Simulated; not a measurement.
Relaxed-ion elastic tensor of FeCo (CsCl type, Pm-3m) in GPa (Voigt order), r²SCAN (plane waves, PAW); density 8.33 g/cm³, 11.44 Å³ per atom.

```
307  144  144  0.0  0.0  0.0
144  307  144  0.0  0.0  0.0
144  144  307  0.0  0.0  0.0
0.0  0.0  0.0  149  0.0  0.0
0.0  0.0  0.0  0.0  149  0.0
0.0  0.0  0.0  0.0  0.0  149
```

Problem. Is the crystal mechanically stable?

Solution. Yes: the smallest eigenvalue of C is 149 GPa.

Problem. Work out the Voigt, Reuss and Hill averages.

Solution. K_V = 198, K_R = 198, K_H = 198; G_V = 122, G_R = 112, G_H = 117 GPa.

Problem. Give Young's modulus, Poisson's ratio, Pugh's ratio and the universal anisotropy index.

Solution. E = 9KG/(3K + G) = 294 GPa; ν = 0.25; K/G = 1.69 (near the Pugh limit of 1.75, no verdict); A_U = 5G_V/G_R + K_V/K_R − 6 = 0.45.

Problem. Estimate the sound speeds and the Debye temperature.

Solution. v_l = √((K + 4G/3)/ρ) = 6520 m/s, v_t = √(G/ρ) = 3750 m/s, mean 4170 m/s; Θ = (h/k)(3n/4πV)^(1/3) v_m = 550 K.

Problem. Give the Zener ratio and Young's modulus along [100], [110] and [111].

Solution. A = 2C44/(C11 − C12) = 1.82; 1/E = S11 − 2(S11 − S12 − S44/2)Γ with Γ = 0, 1/4, 1/3 gives 216, 307, 358 GPa.

Problem. Solve the Christoffel equation for the three sound speeds along [100], [110], [111].

Solution. Eigenvalues of C_ijkl n_j n_l equal ρv². In km/s, slowest first: [100] 4.23, 4.23, 6.07; [110] 3.13, 4.23, 6.70; [111] 3.54, 3.54, 6.90.

The cell was relaxed with r²SCAN under the symmetry of its start. Spin order of the final state: ferromagnetic, chosen from 5 collinear starts compared on coarse meshes (ties went to the first, and starts can fall back to one state), not a proven ground state. Textbook magnetic order: ferromagnetic. Other orbital occupations within this spin state were not tried. As this level gives no gap, shear constants depend on the k-mesh and smearing (Fermi–Dirac, 0.1 eV here).

Potentials: the earlier of the program's two PAW sets.
